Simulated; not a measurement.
## Thermal properties of Al₂N from its phonons

The calculation used an electronic-structure code, DFT PBE, scalar-relativistic, plane waves, PAW. Settings: 420 eV plane-wave cutoff, Γ-centred 12×12×2 mesh, Gaussian smearing of 0.10 eV. No spin polarisation. Phonons by linear response, acoustic sum rule imposed.

The cell, relaxed at this level:
```
CELL_PARAMETERS angstrom
3.07406 0.00000 0.00000
-1.53703 2.66221 0.00000
0.00000 0.00000 19.28177
ATOMIC_POSITIONS crystal
Al 0.66667 0.33333 0.52385
Al 0.00000 0.00000 0.12725
Al 0.00000 0.00000 0.39032
Al 0.66667 0.33333 0.25878
Al 0.66667 0.33333 0.99517
Al 0.33333 0.66667 0.65082
Al 0.00000 0.00000 0.76505
Al 0.33333 0.66667 0.88373
N 0.00000 0.00000 0.48908
N 0.66667 0.33333 0.09498
N 0.66667 0.33333 0.35744
N 0.00000 0.00000 0.22594
```

It was reached by relaxing an invented guess, and it needn't be the stable form of this composition. In a metal, frequencies and elastic constants depend on the k mesh and the smearing, soft modes and shear constants most. Some empty bands missed the eigensolver's threshold. The q mesh is coarse, so values between its points are rough.

Force constants from linear response on a 3×3×1 q mesh, interpolated to a fine mesh.

Phonon density of states, in bins of 20 cm⁻¹:
(bin centre (cm⁻¹), share of modes (%)): (10, 0.0), (30, 0.1), (50, 0.9), (70, 1.9), (90, 3.7), (110, 3.6), (130, 3.1), (150, 5.4), (170, 4.1), (190, 3.9), (210, 3.1), (230, 4.3), (250, 5.4), (270, 5.2), (290, 3.8), (310, 2.2), (330, 2.2), (350, 1.6), (370, 1.9), (390, 0.7), (410, 0.8), (430, 1.3), (450, 1.2), (470, 0.9), (490, 1.8), (510, 1.6), (530, 1.4), (550, 0.6), (570, 0.0), (590, 1.5), (610, 1.3), (630, 3.9), (650, 4.1), (670, 8.7), (690, 3.4), (710, 3.0), (730, 2.5), (750, 1.3), (770, 1.8), (790, 1.6), (810, 0.4), (830, 0.0)

(1) How much zero-point energy does an atom carry?

(2) How large are the vibrational entropy and heat capacity at 300 K?

(3) Tabulate them against temperature.

Answers

(1) 73.2 meV.

(2) S = 2.23 k_B and C_V = 2.19 k_B per atom, 73 % of the Dulong–Petit value.

(3)
```
T (K)  F_vib (meV/atom)  S (k_B/atom)  C_V (k_B/atom)
  100              71.6          0.55            0.90
  200              63.0          1.44            1.70
  300              47.1          2.23            2.19
  400              25.0          2.90            2.47
  500              -2.5          3.47            2.63
  600             -34.5          3.96            2.73
  700             -70.5          4.38            2.80
  800            -109.9          4.76            2.84
  900            -152.4          5.10            2.87
 1000            -197.7          5.40            2.90
```

Time and hardware: the PBE phonon run behind this needed 31 min on 3 threads of Intel Xeon at 2.7 GHz, with a peak memory of 2.2 GiB. The command was `dft run input.yaml --threads 3 --pin off --max-ram 7680MiB --backend cpu --events-out ev --progress --plain --runs-dir out`. The host was shared, so the time is rough. The program was a development build.
